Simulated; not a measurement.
**K₃Sr: what symmetry allows forces and stress to be**

```yaml
crystal:
  lattice:
    - [-2.67527, 3.28385, 6.86217]
    - [3.49710, -3.32193, 7.26062]
    - [2.55785, 3.20452, -6.87982]
  atoms:
    - { symbol: K, position: [0.76301, 0.21987, 0.49513] }
    - { symbol: K, position: [0.23699, 0.78013, 0.50487] }
    - { symbol: K, position: [0.50000, 0.50000, 0.00000] }
    - { symbol: Sr, position: [0.00000, 0.00000, 0.00000] }
```

Method: DFT PBEsol, scalar-relativistic, plane waves, PAW.

Cutoff 420 eV; k points 6×6×8 on the computed 4-atom cell (Γ-centred); Gaussian smearing, width 0.10 eV; no spin polarisation.

This distorted cell has space group P-1, with 2 operations.

Q: Without a calculation: in which directions can each atom feel a force?

A: A force must be left unchanged by every operation that keeps its atom in place, so it lies in the space that those operations leave fixed. Atoms that the group maps onto each other feel forces of one size.
| atom | site symmetry | operations at the site | equivalent to atom | allowed force (Cartesian) |
| --- | --- | --- | --- | --- |
| K1 | 1 | 1 | 1 | any direction |
| K2 | 1 | 1 | 1 | any direction |
| K3 | -1 | 2 | 3 | none |
| Sr4 | -1 | 2 | 4 | none |

That leaves 3 independent force components of 12. A relaxation in this cell that keeps the symmetry moves the atoms in these directions alone.

Q: And the stress tensor?

A: It must be invariant under the point group, which leaves 6 independent components.

Q: Do the computed values obey this?

A: Yes. Forces (eV/Å):
```
K1   0.127 -0.101  0.001
K2  -0.127  0.101 -0.001
K3   0.000  0.000  0.000
Sr4  0.000  0.000  0.000
```

Stress (GPa, compression positive, xx yy zz yz xz xy): -0.14 -0.10 -0.24 0.02 -0.43 0.15. The program imposes the same operations on density, forces and stress, so this confirms the analysis and is no independent test of the calculation.

Time and hardware: the PBEsol single point behind this (4 atoms in its input) took 66 s of wall time on one thread (processor not recorded). Command: `dft run input.yaml --threads 1 --pin off --max-ram 1331MiB --backend cpu --events-out ev --progress --plain --runs-dir out`. The program was a development build.
